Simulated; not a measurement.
A starting guess for ZrIr:

```xyz
2
Lattice="0.0000 2.6528 2.6528 2.6528 0.0000 2.6528 2.6528 2.6528 0.0000" Properties=species:S:1:pos:R:3 pbc="T T T"
Ir     0.0000     0.0000     0.0000
Zr     2.6528     2.6528     2.6528
```

Question: What pressure does PBE in a plane-wave PAW code find here?

Answer: 12.3 GPa.

Question: Cell and atoms are relaxed under the start's symmetry. What changes?

Answer: The volume grows by 7.1 % and the energy changes by -48 meV/atom; space group Fm-3m. Structure at the end of this first relaxation, on a coarse k-mesh:
```xyz
2
Lattice="0.0000 2.7142 2.7142 2.7142 0.0000 2.7142 2.7142 2.7142 0.0000" Properties=species:S:1:pos:R:3 pbc="T T T"
Ir     0.0000     0.0000     0.0000
Zr     2.7142     2.7142     2.7142
```

The start of the workflow was typed in or built on a structure type; neither database checked (COD, Materials Project) lists it. COD files the formula under space group No. 221, so this cell is another polymorph or a model. Whether it is the stable phase at ambient conditions was not checked. The PBE relaxation kept the symmetry of its start; whether a distortion lowers the energy is not shown. The run is not spin-polarised. Spin–orbit coupling is left out wherever it is not named.

Potentials: the earlier of the program's two PAW sets.
